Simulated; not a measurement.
With plane-wave PAW LDA, WC in the rock salt structure (Fm-3m) relaxes to a = 4.323 Å. C has 6 nearest neighbours from 2.16 Å (octahedral). Against the elements it lies at 201 meV/atom, with no fitted shifts.

Electronic character: metallic (no gap).

The bulk modulus is 405 GPa. The relaxed-ion elastic constants in GPa are C11 = 842, C12 = 187, C44 = 126. The elastic constants imply a Debye temperature near 524 K. The highest mode at Γ lies at 425 cm^-1.

The workflow started from a Materials Project entry (that database holds measured and hypothetical structures alike); the Crystallography Open Database copy checked does not list it. It is not the phase usual at ambient conditions (space group No. 187). The cell was relaxed with LDA under the symmetry of its start; its stability against distortions is not shown here. No spin polarisation was allowed. Its formation energy is positive at this level, so the cell may be metastable or incomplete. As this level gives no gap, shear constants depend on the k-mesh and smearing (Fermi–Dirac, 0.1 eV here). As this level gives no gap, phonon frequencies hold no LO–TO term and depend on the k-mesh and smearing (Fermi–Dirac, 0.1 eV here). The references are the lowest solids computed at this level, not always the standard phases. Scalar-relativistic: spin–orbit coupling is off unless named, which matters more the heavier the elements.

Potentials: the earlier of the program's two PAW sets. The files were generated under PBE; for other functionals the program regenerates the frozen cores, and for LDA and PBEsol the local potential too.
